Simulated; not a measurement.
MgSb$_{2}$O$_{6}$ (P4_2/mnm), relaxed with PBE (plane waves, PAW): a = b = 4.733 Å, c = 9.387 Å, α = β = γ = 90.00°.

```
Property        Result
--------------  ------
gap (eV)          1.06
ΔH_f (eV/atom)   -1.69
```

**Question.** The same phase is relaxed and computed with r²SCAN in the same code. What are the cell and these values now?

**Answer.** a = 4.6674 Å, b = 4.6674 Å, c = 9.2645 Å, α = 90.00°, β = 90.00°, γ = 90.00°.

- gap (eV) = 2.11
- ΔH_f (eV/atom) = -1.93

Standing as an ambient phase not checked: MgSb2O6, P4_2/mnm (Mg on 2a, Sb on 4e, O on 8j, O on 4f). All cells were relaxed under the symmetry of their starts (and spin orders); stability against distortions was not tested throughout. Spin–orbit coupling is left out wherever it is not named.

Potentials: the later of the program's two PAW sets.

The program is a plane-wave DFT code.

Formation energies count from the lowest solids of the elements computed at the same level, not from gases.
